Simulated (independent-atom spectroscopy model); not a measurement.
Na₄NiO₄: electron backscattering and penetration

Material: Na₄NiO₄, density 2.865 g/cm³ (from a DFT-relaxed cell). Monte Carlo simulation with 6000 electron tracks, free-atom Dirac elastic cross sections and the Joy-Luo stopping power; no straggling, secondaries or channelling.

Beam tilt 0° from the normal.

```
beam (keV)  backscatter coefficient  mean exit energy / beam energy  depth holding 99 % of tracks (nm)  median deposition depth (nm)  radius holding 90 % of exits (nm)
         3                     0.18                            0.62                                130                            46                                 72
        15                     0.15                            0.61                               1900                           700                               1100
        30                     0.16                            0.61                               6100                          2300                               3700
```

Run: 1.2 s of CPU time on 1 thread of Intel(R) Xeon(R) Processor @ 2.60GHz (shared host), peak memory 0.87 GiB.
